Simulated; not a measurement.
A generator proposed this cell of Sc3Ga2.

```cif
data_structure
_symmetry_space_group_name_H-M 'P6/mmm'
_symmetry_Int_Tables_number 191
_cell_length_a 4.5640
_cell_length_b 4.5640
_cell_length_c 5.8315
_cell_angle_alpha 90.000
_cell_angle_beta 90.000
_cell_angle_gamma 120.000
_cell_volume 105.20
loop_
_atom_site_label
_atom_site_type_symbol
_atom_site_symmetry_multiplicity
_atom_site_Wyckoff_symbol
_atom_site_fract_x
_atom_site_fract_y
_atom_site_fract_z
_atom_site_occupancy
Sc1 Sc 3 f 0.50000 0.00000 0.00000 1
Ga1 Ga 2 e 0.00000 0.00000 0.28435 1
```

Theory: DFT PBE, scalar-relativistic, plane waves, PAW. Plane waves to 420 eV, a k mesh through Γ of 6×6×4 on the computed 5-atom cell and Gaussian smearing (0.10 eV); no spin polarisation.

Formation energies are uncorrected and refer to the elements' standard structures at the same level.

Problem. Estimate its pressure, forces and energy as it stands.

Solution. The pressure is 23.0 GPa (the mean over three directions, positive in compression), the largest force is 0.89 eV/Å, and the energy is +1.60 eV/atom against the elements. The shortest distance is 2.28 Å.

Problem. Is it a good guess?

Solution. A poor one: relaxing gains about 1.2 eV/atom (the start's value is from the coarse mesh, so the gain is rough) in 21 ionic steps and ends at +0.44 eV/atom on the finer mesh. The symmetry stays P6/mmm (No. 191). The volume per atom grows by 31.3 %, from 21.0 to 27.6 Å³. The shortest distance goes from 2.28 Å (Sc–Sc) to 2.34 Å (Ga–Ga). The ratio c/a of the conventional cell changes by a factor of 0.63. Conventional cell: a = 5.828 Å, c = 4.694 Å. Around Sc lie 4 Sc at 2.91 Å and 4 Ga at 3.14 Å; Ga is surrounded by 2 Ga at 2.34–2.35 Å and 6 Sc at 3.14 Å.

The last run used a 6×6×8 mesh (in the run's order of axes) for its 5-atom cell and Gaussian smearing of 0.10 eV. The relaxation can't lower the symmetry of the start, and the grade says only how near the guess is to its own end. Symmetry constrained the relaxation, so the result can be a saddle point. Another cell of Sc3Ga2 relaxed alike, in P-3m1, lies 0.81 eV/atom lower, so this cell isn't the stable form at this level.

Wall times with 5 atoms in the input, where recorded: PBE single point (2 runs), 14 to 27 s each; PBE cell relaxation (3 runs), 2.3 to 3.9 min each. They ran on one thread of Intel Xeon at 2.5 GHz (Skylake/Cascade Lake). Launch command: `dft run input.yaml --threads 1 --pin off --max-ram 2560MiB --backend cpu --events-out ev --progress --plain --runs-dir out`. Each time covers all that its run computed. The hosts were shared with other jobs. The program was a development build.
